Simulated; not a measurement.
An input for a plane-wave PAW code:

```yaml
crystal:
  lattice:
    - [4.3501255083, 0.0, 0.0]
    - [0.0, 4.3501255083, 0.0]
    - [0.0, 0.0, 4.3501255083]
  atoms:
    - { symbol: Ce, position: [0.0, 0.0, 0.0], spin: 1.0 }
    - { symbol: Ag, position: [0.0, 0.5, 0.5] }
    - { symbol: Ag, position: [0.5, 0.5, 0.0] }
    - { symbol: Ag, position: [0.5, 0.0, 0.5] }
basis:
  ecutwfc: 420
  ecutrho_ratio: 4
kpoints:
  mp_grid: { grid: [8, 8, 8] }
hamiltonian:
  xc: pbe
scf:
  occupations: { method: gaussian, width: 0.05 }
output:
  forces: true
  stress: true
  eigenvalues: true
  populations: true
magnetization:
  spin_polarized: true
```

Launched as:
```sh
dft run input.yaml --threads 2 --pin off --max-ram 2662MiB --backend cpu --events-out ev --progress --plain --runs-dir out
```

This is a trial structure made by placing the elements on a prototype's sites, so it needn't be the stable form.

Predict the main results.

Pressure 9.1 GPa, gap on the mesh zero (metallic), site spin moments Ce 0.86 μB (PBE, scalar-relativistic).

About how long does the run take on 2 threads of Arm Neoverse V2 (shared host), and how much memory does it need?

About 2.2 min, with a peak of 1.6 GiB.

What the program printed, in part:

```
Ce: projections on atomic orbitals take those of the free atom [Kr 4d10] 4f1 5s2 5p6 5d1 6s2, of charge +0.00 (hamiltonian.pseudopotentials.projection_atoms); the dataset's partial waves leave at most 1.4e-5 of an orbital's norm unspanned inside its sphere
band count auto-derived: 45 (N_el = 69.0; filled up to band 35; 42 by the electrons, moments and atoms)
Pseudopotentials: kind: paw
Pseudopotential: Ce, paw, valence charge 12, recommended cutoff 420 eV (normal), Ce.paw
Pseudopotential: Ag, paw, valence charge 19, recommended cutoff 420 eV (normal), Ag.paw
Crystal: 4 atoms, lattice volume = 82.320 Å³
Basis set: ecut = 420 eV, 1575 PW (Γ), exchange–correlation on 60×60×60 points (8 copies of the dense FFT grid, shifted against one another)
Bands: 45, of which v1, the nominal top of the filled ones, is band 35 counted from 1 (34 counted from 0)
Symmetry: 48 space group operations
Space group: Pm-3m (ITA 221), of the structure as read, at distance tolerance 4.4e-5 Å
Magnetic group: BNS 221.92 (UNI 1594), of the structure as read, at distance tolerance 4.4e-5 Å
k-points: 35 of 512
Initial density: superposition of atomic densities (chi_scale 0.1, normalization cell, long waves kept (reshape's long-wave potential 0.00 eV rms))
Starting moments: Σ|m| = 1 μB on 1 of 4 sites
Initial wavefunctions: pseudopotential atomic-orbital guess
Functional: x = pbe(κ = 0.804, μ = 0.21951), c = pbe(β = 0.06672)
```

```
SCF iter   1: F=—  HF=-29350.419483 eV  |F-HF|=—  |Δ(HF+E_count)|=         —  Δρ=8.24e-2 (↑7.59e-2 ↓8.24e-2)  dr2=1.66e1  dr2_m=2.56e-1  M=0.644 μB ∫|m|=0.645 μB  β_m=0.30  ethr=3.10e-3  ⟨swp⟩=4.7  Hψ=10615  notcnv=0
Mixer restart at iter 1: flushing history
SCF iter   2: F=—  HF=-29347.578027 eV  |F-HF|=—  |Δ(HF+E_count)|=    2.84e0  Δρ=4.71e-2 (↑4.16e-2 ↓4.71e-2)  dr2=3.93e0  dr2_m=1.27e-1  M=0.484 μB ∫|m|=0.487 μB  β_m=0.44  ethr=3.10e-3  ⟨swp⟩=3.3  Hψ=6632  notcnv=0  defer=89
SCF iter   3: F=—  HF=-29346.537055 eV  |F-HF|=—  |Δ(HF+E_count)|=    1.04e0  Δρ=1.91e-2 (↑1.01e-2 ↓1.91e-2)  dr2=2.83e-1  dr2_m=2.99e-2  M=0.527 μB ∫|m|=0.542 μB  β_m=0.54  ethr=3.10e-3  ⟨swp⟩=3.8  Hψ=6376  notcnv=0  defer=96
SCF iter   4: F=—  HF=-29346.491696 eV  |F-HF|=—  |Δ(HF+E_count)|=   4.54e-2  Δρ=9.58e-3 (↑9.58e-3 ↓7.23e-3)  dr2=4.40e-2  dr2_m=3.96e-2  M=0.641 μB ∫|m|=0.668 μB  β_m=0.77  ethr=4.10e-4  ⟨swp⟩=3.0  Hψ=6130  notcnv=0  defer=98
SCF iter   5: F=—  HF=-29346.589306 eV  |F-HF|=—  |Δ(HF+E_count)|=   9.76e-2  Δρ=6.07e-3 (↑6.07e-3 ↓2.97e-3)  dr2=4.38e-2  dr2_m=1.26e-2  M=0.805 μB ∫|m|=0.825 μB  β_m=0.87  ethr=6.38e-5  ⟨swp⟩=3.0  Hψ=6115  notcnv=0  defer=96
SCF iter   6: F=—  HF=-29346.619430 eV  |F-HF|=—  |Δ(HF+E_count)|=   3.01e-2  Δρ=1.88e-3 (↑1.81e-3 ↓1.88e-3)  dr2=2.07e-2  dr2_m=2.83e-4  M=0.912 μB ∫|m|=0.925 μB  β_m=0.93  ethr=6.35e-5  ⟨swp⟩=3.0  Hψ=6183  notcnv=0  defer=104
SCF iter   7: F=—  HF=-29346.617028 eV  |F-HF|=—  |Δ(HF+E_count)|=   2.40e-3  Δρ=1.63e-3 (↑1.63e-3 ↓7.02e-4)  dr2=4.55e-3  dr2_m=7.72e-4  M=0.936 μB ∫|m|=0.948 μB  β_m=0.89  ethr=3.00e-5  ⟨swp⟩=1.8  Hψ=4117  notcnv=0  defer=104
SCF iter   8: F=—  HF=-29346.616532 eV  |F-HF|=—  |Δ(HF+E_count)|=   4.95e-4  Δρ=4.62e-4 (↑4.62e-4 ↓1.26e-4)  dr2=1.98e-4  dr2_m=3.78e-5  M=0.982 μB ∫|m|=0.993 μB  β_m=0.95  ethr=6.60e-6  ⟨swp⟩=2.8  Hψ=6022  notcnv=0  defer=105
SCF iter   9: F=—  HF=-29346.617069 eV  |F-HF|=—  |Δ(HF+E_count)|=   5.36e-4  Δρ=1.79e-4 (↑1.79e-4 ↓3.65e-5)  dr2=2.13e-5  dr2_m=7.48e-6  M=0.971 μB ∫|m|=0.983 μB  β_m=0.97  ethr=2.87e-7  ⟨swp⟩=2.0  Hψ=5924  notcnv=0  defer=109
...
SCF 1 converged in 16 iterations: F = -29346.624820 eV  dr2 = 8.33e-9
Symmetry: 16 space group operations
k-points: 75 of 512
...
SCF iter   7: F=-29346.628465 eV  HF=-29346.628465 eV  |F-HF|=4.07e-10  |Δ(HF+E_count)|=    0.00e0  Δρ=4.38e-7 (↑4.38e-7 ↓4.02e-7)  dr2=4.58e-10  dr2_m=1.17e-11  M=0.960 μB ∫|m|=0.973 μB  ethr=1.00e-12  ⟨swp⟩=2.0  Hψ=19746  notcnv=0
SCF 2 converged in 7 iterations: F = -29346.628465 eV  dr2 = 4.58e-10
SCF iter   1: F=—  HF=-29346.628465 eV  |F-HF|=—  |Δ(HF+E_count)|=         —  Δρ=4.38e-7 (↑4.38e-7 ↓4.02e-7)  dr2=4.57e-10  dr2_m=1.17e-11  M=0.960 μB ∫|m|=0.973 μB  β_m=0.30  ethr=1.00e-12  ⟨swp⟩=3.0  Hψ=27856  notcnv=0
SCF iter   2: F=-29346.628465 eV  HF=-29346.628465 eV  |F-HF|=1.53e-10  |Δ(HF+E_count)|=  8.73e-11  Δρ=2.81e-7 (↑2.81e-7 ↓1.75e-7)  dr2=1.74e-10  dr2_m=7.75e-12  M=0.960 μB ∫|m|=0.973 μB  ethr=1.00e-12  ⟨swp⟩=3.5  Hψ=14141  notcnv=0
```

```
SCF 3 converged in 2 iterations: F = -29346.628465 eV  dr2 = 1.74e-10
SCF converged after 2 iterations
Magnetization: 0.9604 μB (34.9802 up, 34.0198 down)
Absolute magnetization: 0.9748 μB (∫|ρ↑−ρ↓|, with the PAW one-centre terms)
Per-site moments (μB) at R_I (Å): [(0.85836, 1.26885), (0.01238, 1.26885), (0.00991, 1.26885), (0.00991, 1.26885)]
Free energy (F): -29346.628465 eV
E sigma→0 (E₀):  -29346.622878 eV
Entropy (-TS):   -0.011175 eV (-2.794 meV/atom)
Fermi energy:    16.352517 eV
--- Forces (eV/Å), atoms counted from 1 ---
  atom   1  Ce     0.00000000     0.00000000     0.00000000
  atom   2  Ag     0.00000000     0.00000000     0.00000000
  atom   3  Ag     0.00000000     0.00000000     0.00000000
  atom   4  Ag     0.00000000     0.00000000     0.00000000
--- Stress (GPa, compression-positive) ---
        9.441652       0.000000       0.000000
        0.000000       9.002512       0.000000
        0.000000       0.000000       9.002512
  P = ⅓ Tr σ = 9.1489 GPa (91.489 kbar)
--- Löwdin populations: 4 sites ---
  site symbol       q [e]    m [muB]
     0     Ce     12.4924     0.9582
     1     Ag     18.7428     0.0047
     2     Ag     18.7390    -0.0056
     3     Ag     18.7390    -0.0056
```

Spin–orbit coupling, which matters for such heavy elements, is left out. The order of the orbitals lowers the symmetry, along an axis that is one of several equivalent ones. Site moments are of spin, integrated over atomic spheres. Only parallel moments were tried, so the real magnetic order may be another.

The open shells may stand above their lowest state, and forces and pressures are less sure for it.
